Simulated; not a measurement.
NaInSe₂ (space group R-3m)

```cif
data_In3Na3Se6
_chemical_formula_sum 'Na3 In3 Se6'
_space_group_name_H-M_alt 'R-3m :H'
_space_group_IT_number 166
_space_group_name_Hall '-R 3 2"'
_cell_length_a 3.97066
_cell_length_b 3.97066
_cell_length_c 20.89641
_cell_angle_alpha 90.000
_cell_angle_beta 90.000
_cell_angle_gamma 120.000
loop_
_atom_site_label
_atom_site_type_symbol
_atom_site_symmetry_multiplicity
_atom_site_Wyckoff_symbol
_atom_site_fract_x
_atom_site_fract_y
_atom_site_fract_z
_atom_site_occupancy
Na1 Na 3 b 0.00000 0.00000 0.50000 1
In1 In 3 a 0.00000 0.00000 0.00000 1
Se1 Se 6 c 0.00000 0.00000 0.25968 1
```
(The calculation used a cell of 4 atoms; values per cell refer to that cell.)

E(V) scan at fixed shape, V₀ the volume above. The atoms relax within the cell's symmetry.

Calculation: PBEsol (plane waves to 420 eV, PAW, scalar-relativistic). k mesh 10×10×10 (Γ-centred), Fermi-Dirac smearing 0.05 eV. E stands for the smeared free energy. NaInSe2 was relaxed with its symmetry unable to fall. ΔE is measured from the relaxed starting cell.

Give the computed ΔE (meV/atom) at V/V₀ = 0.900, 0.975, 1.025, 1.050, 1.075, 1.100.


```json
[
 {"V/V₀": "0.900", "ΔE (meV/atom)": "38.7"},
 {"V/V₀": "0.975", "ΔE (meV/atom)": "2.1"},
 {"V/V₀": "1.025", "ΔE (meV/atom)": "1.9"},
 {"V/V₀": "1.050", "ΔE (meV/atom)": "7.2"},
 {"V/V₀": "1.075", "ΔE (meV/atom)": "15.5"},
 {"V/V₀": "1.100", "ΔE (meV/atom)": "26.5"}
]
```

(Under strain, the slope of the energy per volume gives the stress and its curvature an elastic modulus.)
